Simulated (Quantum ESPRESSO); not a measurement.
Quadrupole interaction in K₂TiCl₆

```yaml
crystal:
  lattice:
    - [0.00000, 4.90451, 4.90451]
    - [4.90451, 0.00000, 4.90451]
    - [4.90451, 4.90451, 0.00000]
  atoms:
    - { symbol: K, position: [0.25000, 0.25000, 0.25000] }
    - { symbol: K, position: [0.75000, 0.75000, 0.75000] }
    - { symbol: Ti, position: [0.00000, 0.00000, 0.00000] }
    - { symbol: Cl, position: [0.76082, 0.23918, 0.76082] }
    - { symbol: Cl, position: [0.23918, 0.76082, 0.23918] }
    - { symbol: Cl, position: [0.76082, 0.23918, 0.23918] }
    - { symbol: Cl, position: [0.23918, 0.76082, 0.76082] }
    - { symbol: Cl, position: [0.76082, 0.76082, 0.23918] }
    - { symbol: Cl, position: [0.23918, 0.23918, 0.76082] }
```
The geometry is a computed Materials Project entry, not a measured one. It is K2TiCl6 in Fm-3m; whether this form has been observed was not checked. Stability against distortions was not tested. The run has no spin polarisation.

Principal values are ordered |Vxx| ≤ |Vyy| ≤ |Vzz|, η = (Vxx − Vyy)/Vzz, and C_Q = eQVzz/h is given by its size. Cores are frozen. Against all-electron runs on small test molecules, this scheme's |Vzz| missed by −3 to −9 % on Cl.

Quadrupole moments taken as inputs (sizes, barn, from the tables of PySCF and pymatgen): ³⁹K 0.0585, ⁴⁷Ti 0.302, ³⁵Cl 0.0817.

Q: What do the calculations give at each independent site (field gradients by a PBE PAW density (pw.x of a modified build of Quantum ESPRESSO, JTH datasets) with the all-electron reconstruction of Petrilli and co-workers, 25 Ha, k-mesh 4×4×4 through Γ)?

A: 
| site | site symmetry | Vzz (a.u.) | η_Q | ∣C_Q∣ (MHz) |
|---|---|---|---|---|
| K (atoms 1, 2) | -43m | 0 | – | 0 (³⁹K) |
| Ti (atom 3) | m-3m | 0 | – | 0 (⁴⁷Ti) |
| Cl (atoms 4, 5, 6, 7, 8, 9) | 4mm | 0.701 | 0.00 | 13.5 (³⁵Cl) |
